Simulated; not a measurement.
A run. Input:

Input:
```yaml
crystal:
  lattice:
    - [0.0, 1.945, 1.945]
    - [1.945, 0.0, 1.945]
    - [1.945, 1.945, 0.0]
  atoms:
    - { symbol: Pd, position: [0.0, 0.0, 0.0] }
kpoints:
  mp_grid: { grid: [14, 14, 14] }
basis: { xc_grid: 2 }
hamiltonian:
  xc: lda
  pseudopotentials: { paw: { folder: ./paw }, kind: paw }
scf:
  occupations: { method: gaussian, width: 0.1 }
relax:
  f_tol: 0.02
  max_steps: 150
  cell: {}
output: { eigenvalues: true }
```

Output (shortened):

```
Pseudopotential: Pd, paw, valence charge 18
Functional definition: SPW92
Crystal: 1 atoms, lattice volume = 14.716 Å³
Basis set: ecut = 420 eV, 283 PW (Γ), exchange–correlation on 40×40×40 points (8 copies of the dense FFT grid, shifted against one another)
Bands: 13, of which v1, the nominal top of the filled ones, is band 9 counted from 1 (8 counted from 0)
Symmetry: 48 space group operations
Space group: Fm-3m (ITA 225), of the structure as read, at distance tolerance 2.5e-5 Å
k-points: 104 of 2744
SCF iter   1: F=—  HF=-6845.891219 eV  |F-HF|=—  |Δ(HF+E_count)|=         —  Δρ=1.75e-1  dr2=4.49e0  ethr=3.10e-3  ⟨swp⟩=4.9  Hψ=6674  notcnv=0
preconditioner: auto → none
SCF iter   2: F=—  HF=-6844.744993 eV  |F-HF|=—  |Δ(HF+E_count)|=    1.15e0  Δρ=5.98e-2  dr2=4.58e-1  ethr=3.10e-3  ⟨swp⟩=2.6  Hψ=3416  notcnv=0
SCF iter   3: F=—  HF=-6844.606813 eV  |F-HF|=—  |Δ(HF+E_count)|=   1.38e-1  Δρ=1.22e-2  dr2=9.06e-3  ethr=2.54e-3  ⟨swp⟩=2.2  Hψ=2259  notcnv=0
SCF iter   4: F=—  HF=-6844.610702 eV  |F-HF|=—  |Δ(HF+E_count)|=   3.89e-3  Δρ=1.49e-3  dr2=2.23e-4  ethr=5.03e-5  ⟨swp⟩=2.0  Hψ=2154  notcnv=0
SCF iter   5: F=—  HF=-6844.610849 eV  |F-HF|=—  |Δ(HF+E_count)|=   1.47e-4  Δρ=1.42e-4  dr2=2.64e-6  ethr=1.24e-6  ⟨swp⟩=2.3  Hψ=2279  notcnv=0
SCF iter   6: F=—  HF=-6844.610848 eV  |F-HF|=—  |Δ(HF+E_count)|=   1.35e-6  Δρ=2.54e-5  dr2=8.79e-8  ethr=5.56e-10  ⟨swp⟩=5.6  Hψ=6308  notcnv=0
SCF iter   7: F=-6844.610848 eV  HF=-6844.610848 eV  |F-HF|=7.28e-12  |Δ(HF+E_count)|=   2.03e-8  Δρ=4.32e-7  dr2=2.65e-11  ethr=4.88e-10  ⟨swp⟩=2.0  Hψ=4289  notcnv=0
SCF 1 converged in 7 iterations: F = -6844.610848 eV  dr2 = 2.65e-11
relax step   1: F+E_penalty+E_count = -6844.61084767 eV  Δ(F+E_penalty+E_count) = +0.000e0 eV  max|allowed force component| = 0.000e0 eV/Å  Δτ_max = 0.0000 Å  P = -7.930 GPa  Ω = 14.716 Å³  (7 SCF iters, dr2 threshold 1.00e-7 eV, accepted)
Crystal: 1 atoms, lattice volume = 13.710 Å³
iter 1 solved again at ethr=4.47e-5 eV; its pass at ethr=3.10e-3 eV (dr2=8.05e-3 eV) is discarded
SCF iter   1: F=—  HF=-6844.617352 eV  |F-HF|=—  |Δ(HF+E_count)|=         —  Δρ=8.25e-3  dr2=8.00e-3  ethr=4.47e-5  ⟨swp⟩=1.0  Hψ=9726  notcnv=0
preconditioner: auto → none
SCF iter   2: F=—  HF=-6844.615700 eV  |F-HF|=—  |Δ(HF+E_count)|=   1.65e-3  Δρ=5.07e-3  dr2=1.75e-3  ethr=4.45e-5  ⟨swp⟩=2.0  Hψ=1848  notcnv=0
SCF iter   3: F=—  HF=-6844.615220 eV  |F-HF|=—  |Δ(HF+E_count)|=   4.80e-4  Δρ=1.84e-3  dr2=2.15e-4  ethr=9.71e-6  ⟨swp⟩=2.5  Hψ=2105  notcnv=0
SCF iter   4: F=—  HF=-6844.615164 eV  |F-HF|=—  |Δ(HF+E_count)|=   5.60e-5  Δρ=3.38e-4  dr2=5.58e-6  ethr=1.19e-6  ⟨swp⟩=1.0  Hψ=1352  notcnv=0
SCF iter   5: F=—  HF=-6844.615157 eV  |F-HF|=—  |Δ(HF+E_count)|=   6.87e-6  Δρ=3.23e-5  dr2=6.29e-8  ethr=5.56e-10  ⟨swp⟩=3.1  Hψ=5154  notcnv=0
SCF iter   6: F=-6844.615157 eV  HF=-6844.615157 eV  |F-HF|=2.73e-11  |Δ(HF+E_count)|=   7.85e-9  Δρ=2.24e-6  dr2=2.82e-10  ethr=3.49e-10  ⟨swp⟩=2.0  Hψ=4063  notcnv=0
SCF 2 converged in 6 iterations: F = -6844.615157 eV  dr2 = 2.82e-10
relax step   2: F+E_penalty+E_count = -6844.61515718 eV  Δ(F+E_penalty+E_count) = -4.310e-3 eV  max|allowed force component| = 0.000e0 eV/Å  Δτ_max = 0.0000 Å  P = +7.777 GPa  Ω = 13.710 Å³  energy of the carried Pulay correction = +1.547e-4 eV  (6 SCF iters, …
Crystal: 1 atoms, lattice volume = 14.190 Å³
iter 1 solved again at ethr=8.82e-6 eV; its pass at ethr=3.10e-3 eV (dr2=1.59e-3 eV) is discarded
SCF iter   1: F=—  HF=-6844.625904 eV  |F-HF|=—  |Δ(HF+E_count)|=         —  Δρ=3.94e-3  dr2=1.90e-3  ethr=8.82e-6  ⟨swp⟩=1.2  Hψ=8978  notcnv=0
preconditioner: auto → none
SCF iter   2: F=—  HF=-6844.625518 eV  |F-HF|=—  |Δ(HF+E_count)|=   3.85e-4  Δρ=2.47e-3  dr2=4.26e-4  ethr=8.82e-6  ⟨swp⟩=2.0  Hψ=1854  notcnv=0
SCF iter   3: F=—  HF=-6844.625402 eV  |F-HF|=—  |Δ(HF+E_count)|=   1.16e-4  Δρ=8.94e-4  dr2=5.70e-5  ethr=2.37e-6  ⟨swp⟩=2.6  Hψ=2159  notcnv=0
SCF iter   4: F=—  HF=-6844.625390 eV  |F-HF|=—  |Δ(HF+E_count)|=   1.25e-5  Δρ=1.92e-4  dr2=2.09e-6  ethr=3.17e-7  ⟨swp⟩=1.0  Hψ=1352  notcnv=0
SCF iter   5: F=-6844.625389 eV  HF=-6844.625389 eV  |F-HF|=5.61e-9  |Δ(HF+E_count)|=   3.53e-7  Δρ=2.09e-5  dr2=2.67e-8  ethr=5.56e-10  ⟨swp⟩=3.0  Hψ=4979  notcnv=0
SCF 3 converged in 5 iterations: F = -6844.625389 eV  dr2 = 2.67e-8
relax step   3: F+E_penalty+E_count = -6844.62538926 eV  Δ(F+E_penalty+E_count) = -1.023e-2 eV  max|allowed force component| = 0.000e0 eV/Å  Δτ_max = 0.0000 Å  P = -0.600 GPa  Ω = 14.190 Å³  energy of the carried Pulay correction = +7.947e-5 eV  (5 SCF iters, …
Crystal: 1 atoms, lattice volume = 14.155 Å³
iter 1 solved again at ethr=4.43e-8 eV; its pass at ethr=3.10e-3 eV (dr2=7.98e-6 eV) is discarded
SCF iter   1: F=—  HF=-6844.625468 eV  |F-HF|=—  |Δ(HF+E_count)|=         —  Δρ=2.78e-4  dr2=9.86e-6  ethr=4.43e-8  ⟨swp⟩=2.3  Hψ=8493  notcnv=0
preconditioner: auto → none
SCF iter   2: F=—  HF=-6844.625466 eV  |F-HF|=—  |Δ(HF+E_count)|=   1.98e-6  Δρ=1.76e-4  dr2=2.30e-6  ethr=4.43e-8  ⟨swp⟩=2.0  Hψ=1869  notcnv=0
SCF iter   3: F=—  HF=-6844.625466 eV  |F-HF|=—  |Δ(HF+E_count)|=   6.45e-7  Δρ=6.09e-5  dr2=2.48e-7  ethr=1.28e-8  ⟨swp⟩=2.6  Hψ=2153  notcnv=0
SCF iter   4: F=-6844.625466 eV  HF=-6844.625466 eV  |F-HF|=1.06e-9  |Δ(HF+E_count)|=   6.76e-8  Δρ=1.01e-5  dr2=5.20e-9  ethr=5.56e-10  ⟨swp⟩=3.1  Hψ=3688  notcnv=0
SCF 4 converged in 4 iterations: F = -6844.625466 eV  dr2 = 5.20e-9
relax step   4: F+E_penalty+E_count = -6844.62546571 eV  Δ(F+E_penalty+E_count) = -7.645e-5 eV  max|allowed force component| = 0.000e0 eV/Å  Δτ_max = 0.0000 Å  P = -0.040 GPa  Ω = 14.155 Å³  energy of the carried Pulay correction = +8.494e-5 eV  (4 SCF iters, …
Crystal: 1 atoms, lattice volume = 14.155 Å³
iter 1 solved again at ethr=3.07e-8 eV; its pass at ethr=3.10e-3 eV (dr2=5.52e-6 eV) is discarded
SCF iter   1: F=—  HF=-6844.625356 eV  |F-HF|=—  |Δ(HF+E_count)|=         —  Δρ=5.07e-5  dr2=7.03e-8  ethr=3.07e-8  ⟨swp⟩=3.0  Hψ=10483  notcnv=0
preconditioner: auto → none
SCF iter   2: F=—  HF=-6844.625356 eV  |F-HF|=—  |Δ(HF+E_count)|=   4.30e-8  Δρ=2.25e-5  dr2=1.70e-8  ethr=3.91e-10  ⟨swp⟩=2.8  Hψ=2291  notcnv=0
SCF iter   3: F=—  HF=-6844.625356 eV  |F-HF|=—  |Δ(HF+E_count)|=   4.70e-9  Δρ=1.06e-5  dr2=6.44e-9  ethr=9.43e-11  ⟨swp⟩=2.2  Hψ=1777  notcnv=0
SCF iter   4: F=—  HF=-6844.625356 eV  |F-HF|=—  |Δ(HF+E_count)|=  3.71e-10  Δρ=1.14e-6  dr2=3.88e-11  ethr=3.58e-11  ⟨swp⟩=2.9  Hψ=2283  notcnv=0
SCF iter   5: F=-6844.625356 eV  HF=-6844.625356 eV  |F-HF|=9.09e-13  |Δ(HF+E_count)|=  4.73e-11  Δρ=5.19e-8  dr2=2.76e-13  ethr=1.00e-12  ⟨swp⟩=4.6  Hψ=4749  notcnv=0
SCF 5 converged in 5 iterations: F = -6844.625356 eV  dr2 = 2.76e-13
relax step   5: F+E_penalty+E_count = -6844.62535636 eV  Δ(F+E_penalty+E_count) = +1.094e-4 eV  max|allowed force component| = 0.000e0 eV/Å  Δτ_max = 0.0000 Å  P = -0.026 GPa  Ω = 14.155 Å³  stress off target by 2.57e-2 GPa  SCF on the basis re-selected at …
basis re-selected at this cell: Δ(F+E_penalty+E_count) = +1.094e-4 eV, ΔP = +0.014 GPa vs the last step
SCF converged after 5 iterations
Stability not checked: this state was not tested for a lower state beside it, because too few of the mixer's solves of this state at the end of the SCF gave a …
Free energy (F): -6844.625356 eV
Harris-Foulkes:  -6844.625356 eV  (|F-HF|=9.09e-13)
Internal energy: -6844.610391 eV  (E = F + TS)
E sigma→0 (E₀):  -6844.617874 eV
Entropy (-TS):   -0.014965 eV (-14.965 meV/atom)
Fermi energy:    20.383708 eV
--- Per-component energies (eV) ---
  E_band       = -128.348733
  E_kinetic    = 449.071232
  E_local      = -1778.623323  (includes V_loc(G=0)·N_el)
  E_nonlocal   = 376.050651
  E_hartree    = 714.549349
  E_xc         = -138.340220
  E_vxc        = -175.710986  (∫ρ·V_xc dr)
  E_paw        = -3682.701211  (= ΣΔE_a)
  E_vpaw       = -428.235221  (= ΣTr[D̂ρ^β])
  E_aug_tail   = 0.000187  (compensation charges beyond the density's cutoff)
  E_ewald      = -2785.297792
  E_core_change = 0.680734  (= ΣΔE_core)
  E_smearing   = -0.014965  (= −TS)
  E_closure    =  0.000000  (closes the sum)
  Σ components = -6844.625356   (vs F -6844.625356, Δ=0.00e0)
  [band-id]    e_kinetic+e_local+e_nonlocal+2·e_hartree+e_vxc+e_vpaw+e_augmentation_tail = -128.348760   (vs E_band -128.348733, Δ=-2.69e-5)
--- Forces (eV/Å), atoms counted from 1 ---
  atom   1  Pd     0.00000000     0.00000000     0.00000000
  max |Σ_I F_I| component: 0.0 eV/Å
--- Stress (GPa, compression-positive) ---
       -0.025653       0.000000       0.000000
        0.000000      -0.025653       0.000000
        0.000000       0.000000      -0.025653
  P = ⅓ Tr σ = -0.0257 GPa (-0.257 kbar)
--- Band table (eV; the first three rows and the last of 104) ---
  k-point 0: bands = ["-63.7390", "-29.2536", "-29.2536", "-29.2536", "12.8084", "17.3231", "17.3231", "17.3231", "19.0819", "19.0819", "37.3843", "42.2527", "42.2527"]
  k-point 1: bands = ["-63.7357", "-29.2780", "-29.2570", "-29.2570", "13.0002", "17.2529", "17.3914", "17.3914", "19.0489", "19.0489", "37.6015", "41.1673", "42.4892"]
  k-point 2: bands = ["-63.7266", "-29.3460", "-29.2666", "-29.2666", "13.5363", "17.1037", "17.5500", "17.5500", "19.0019", "19.0019", "37.9689", "39.1960", "43.1472"]
  k-point 103: bands = ["-63.6512", "-29.6031", "-29.5417", "-29.4372", "15.6591", "16.2591", "17.2797", "19.0558", "20.7111", "28.4587", "30.3961", "30.9819", "32.3483"]
--- Relaxed structure (4 steps of the walk, 4 accepted, 1 SCFs on fresh bases) ---
  F+E_penalty+E_count = -6844.62535636 eV   max|allowed force component| = 0.000e0 eV/Å   (the final SCF, on the basis selected at the relaxed cell)
  cell:  # Å, volume = 14.1548 Å³
    - [0.0, 1.9199568099539588, 1.9199568099539588]
    - [1.9199568099539588, 0.0, 1.9199568099539588]
    - [1.9199568099539588, 1.9199568099539588, 0.0]
  atoms:
    - { symbol: Pd, position: [0.0, 0.0, 0.0] }
```

Cost: very roughly 6 core-seconds on shared cores.

Symmetry was held in the LDA relaxation. No spin polarisation was allowed. Spin–orbit coupling is left out wherever it is not named.

Potentials: the earlier of the program's two PAW sets. The files were generated under PBE; for other functionals the program regenerates the frozen cores, and for LDA and PBEsol the local potential too.

The program is a plane-wave DFT code.
